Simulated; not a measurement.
Input for the program (plane-wave DFT, PAW):

```yaml
crystal:
  lattice:
    - [0.0, 3.5020095647, 3.3062243819]
    - [3.3062243819, 0.0, 3.3062243819]
    - [3.3062243819, 3.5020095647, 0.0]
  atoms:
    - { symbol: Bi, position: [0.5, 0.5, 0.5] }
    - { symbol: Pd, position: [0.75, 0.75, 0.75] }
    - { symbol: Pd, position: [0.25, 0.25, 0.25] }
    - { symbol: Pd, position: [0.0, 0.0, 0.0] }
basis:
  ecutwfc: 420
kpoints:
  mp_grid: { grid: [10, 10, 10] }
hamiltonian:
  xc: pbe
scf:
  occupations: { method: gaussian, width: 0.1 }
output:
  forces: true
  stress: true
  eigenvalues: true
  write_density: true
  write_potential: true
  elf: true
  volumetric_format: npy
```

Launched with
```bash
dft run input.yaml --threads 1 --pin off --max-ram 1331MiB --backend cpu --events-out ev --progress --plain --runs-dir out
```

Method: DFT PBE, scalar-relativistic, plane waves, PAW.

Part of what the program printed, abridged:

```
Pseudopotentials: kind: paw
Pseudopotential: Bi, paw, valence charge 15, recommended cutoff 420 eV (normal)
Pseudopotential: Pd, paw, valence charge 18, recommended cutoff 420 eV (normal)
Functional definition: PBE
Crystal: 4 atoms, lattice volume = 76.562 Å³
Basis set: ecut = 420 eV, 1475 PW (Γ), exchange–correlation on 72×64×72 points (8 copies of the dense FFT grid, shifted against one another)
Bands: 42, of which v1, the nominal top of the filled ones, is band 35 counted from 1 (34 counted from 0)
Symmetry: 16 space group operations
Space group: I4/mmm (ITA 139), of the structure as read, at distance tolerance 4.2e-5 Å
k-points: 102 of 1000
Initial density: superposition of atomic densities (neutral atoms: chi_scale 0, normalization atom), corrected by the library's trained network
Initial wavefunctions: pseudopotential atomic-orbital guess
Functional: x = pbe(κ = 0.804, μ = 0.21951497), c = pbe(β = 0.06672455)
SCF iter   1: F=—  HF=-33315.885867 eV  |F-HF|=—  |Δ(HF+E_count)|=         —  Δρ=2.09e-3  dr2=3.03e-3  ethr=1.77e-3  ⟨swp⟩=6.3  Hψ=16475  notcnv=0  defer=40
SCF iter   2: F=—  HF=-33315.886245 eV  |F-HF|=—  |Δ(HF+E_count)|=   3.78e-4  Δρ=1.34e-3  dr2=1.62e-3  ethr=4.39e-6  ⟨swp⟩=2.6  Hψ=7825  notcnv=0  defer=53
SCF iter   3: F=—  HF=-33315.886156 eV  |F-HF|=—  |Δ(HF+E_count)|=   8.89e-5  Δρ=2.73e-4  dr2=7.28e-5  ethr=2.35e-6  ⟨swp⟩=2.7  Hψ=6598  notcnv=0  defer=53
SCF iter   4: F=—  HF=-33315.886157 eV  |F-HF|=—  |Δ(HF+E_count)|=   1.21e-6  Δρ=5.41e-5  dr2=3.50e-6  ethr=1.05e-7  ⟨swp⟩=2.6  Hψ=6728  notcnv=0  defer=53
SCF iter   5: F=—  HF=-33315.886157 eV  |F-HF|=—  |Δ(HF+E_count)|=   4.62e-7  Δρ=2.03e-5  dr2=2.70e-7  ethr=5.07e-9  ⟨swp⟩=2.3  Hψ=6332  notcnv=0  defer=53
SCF iter   6: F=-33315.886157 eV  HF=-33315.886157 eV  |F-HF|=3.06e-8  |Δ(HF+E_count)|=   2.98e-9  Δρ=6.89e-6  dr2=4.50e-8  ethr=1.45e-10  ⟨swp⟩=12.9  Hψ=32004  notcnv=0
SCF 1 converged in 6 iterations: F = -33315.886157 eV  dr2 = 4.50e-8
SCF converged after 6 iterations
Free energy (F): -33315.886157 eV
Harris-Foulkes:  -33315.886157 eV  (|F-HF|=3.06e-8)
Internal energy: -33315.870677 eV  (E = F + TS)
E sigma→0 (E₀):  -33315.878417 eV
Entropy (-TS):   -0.015480 eV (-3.870 meV/atom)
Fermi energy:    15.888105 eV
--- Per-component energies (eV) ---
  E_band       = -616.258073
  E_kinetic    = 1843.355255
  E_local      = -7426.627867  (includes V_loc(G=0)·N_el)
  E_nonlocal   = 1216.799230
  E_hartree    = 2903.489943
  E_xc         = -654.470370
  E_vxc        = -775.347579  (∫ρ·V_xc dr)
  E_paw        = -21918.668019  (= ΣΔE_a)
  E_vpaw       = -1281.411071  (= ΣTr[D̂ρ^β])
  E_aug_tail   = 0.000126  (compensation charges beyond the density's cutoff)
  E_ewald      = -9279.748975
  E_smearing   = -0.015480  (= −TS)
--- Forces (eV/Å), atoms counted from 1 ---
  atom   1  Bi     0.00000000     0.00000000     0.00000000
  atom   2  Pd     0.00000000     0.00000000     0.00000000
  atom   3  Pd     0.00000000     0.00000000     0.00000000
  atom   4  Pd     0.00000000     0.00000000     0.00000000
--- Stress (GPa, compression-positive) ---
       -7.040456       0.000000       0.000000
        0.000000      -7.010875       0.000000
        0.000000       0.000000      -7.040456
  P = ⅓ Tr σ = -7.0306 GPa (-70.306 kbar)
--- Band table (eV; the first three rows and the last of 102) ---
  k-point 0: bands = ["-67.8619", "-67.8586", "-67.5024", "-33.6277", "-33.6251", "-33.6224", "-33.6224", "-33.6039", "-33.6039", "-33.2542", "-33.2542", "-33.2347", "-6.7619", "-6.7619", "-6.7595", "-6.7364", "-6.7355", "4.3165", "11.8733", "11.9202", "11.9202", "12.3541", "12.4062", "13.3698", "13.3698", "13.4597", "14.7334", "14.7716", "14.7716", "14.7961", "14.8414", "14.9101", "14.9875", "15.1261", "18.1703", "18.5614", "18.5614", "21.3650", "21.3650", "21.5471", "21.6468", "22.5970"]
  k-point 1: bands = ["-67.8618", "-67.8587", "-67.5025", "-33.6281", "-33.6256", "-33.6221", "-33.6218", "-33.6043", "-33.6037", "-33.2543", "-33.2541", "-33.2347", "-6.7620", "-6.7618", "-6.7594", "-6.7362", "-6.7354", "4.3726", "11.7431", "11.8651", "11.8884", "12.4542", "12.5044", "13.3566", "13.3854", "13.4467", "14.5118", "14.5941", "14.6425", "14.8806", "14.8983", "14.9818", "15.0411", "15.1750", "18.2139", "18.5063", "18.5347", "20.4509", "21.3732", "21.3803", "22.1064", "23.0228"]
  k-point 2: bands = ["-67.8615", "-67.8589", "-67.5025", "-33.6287", "-33.6259", "-33.6212", "-33.6208", "-33.6057", "-33.6038", "-33.2544", "-33.2537", "-33.2347", "-6.7626", "-6.7615", "-6.7589", "-6.7354", "-6.7349", "4.5259", "11.4200", "11.8375", "11.8577", "12.6721", "12.7059", "13.3349", "13.3543", "13.3744", "14.0737", "14.3719", "14.3920", "14.8722", "14.9111", "15.0078", "15.0840", "15.5743", "17.9333", "18.2553", "18.4843", "20.1318", "21.1120", "21.2880", "22.1887", "23.4583"]
  k-point 101: bands = ["-67.8611", "-67.8591", "-67.5028", "-33.6325", "-33.6316", "-33.6316", "-33.6149", "-33.5982", "-33.5982", "-33.2507", "-33.2507", "-33.2409", "-6.7665", "-6.7595", "-6.7595", "-6.7371", "-6.7316", "5.0650", "10.7718", "12.3633", "12.4567", "12.8914", "12.8914", "13.0063", "13.1355", "13.1355", "14.1835", "14.3813", "14.5862", "14.7083", "14.7083", "14.9220", "14.9655", "14.9657", "15.3227", "15.3227", "17.8261", "20.0820", "23.8205", "24.8496", "24.8496", "27.3328"]
```

Self-consistency was reached.

Spin–orbit coupling is left out, which can shift energies with elements as heavy as these.

Run time: the PBE single point behind this (4 atoms in its input) took 60 s of wall time on one thread (processor not recorded). The program was a development build.
